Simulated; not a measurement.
PbS₂, PbSe₂, PbTe₂: one prototype (fluorite), with S, Se, Te on the same site. Each was relaxed with r2SCAN in a plane-wave code, and the gaps are read on those cells (d direct, i indirect). Computed values alone, no measurements; non-magnetic cells, some hypothetical.

**Question.** Order them by the r2SCAN gap, smallest first (an overlap counts as negative).
A. PbTe₂
B. PbSe₂
C. PbS₂

**Answer.** A (-1.88 eV), B (-1.48 eV), C (-1.34 eV).

**Question.** And by the lattice length a, shortest first.
A. PbS₂
B. PbTe₂
C. PbSe₂

**Answer.** A (6.730 Å), C (7.073 Å), B (7.593 Å).

Spin-orbit coupling is left out, which matters wherever the heavy atoms make up the band edges.

Overlapping bands make a metal at that level, for which these meshes are coarse; small forces, stresses and energy differences are uncertain.

Time and hardware: 12 timed runs behind this (inputs of 3 atoms) needed 3.1 to 21 s of wall time each (median 6.9 s), on 2 threads of Arm Neoverse N1 or Arm Neoverse V2. The hosts were shared, so the times are rough. The program was a development build.
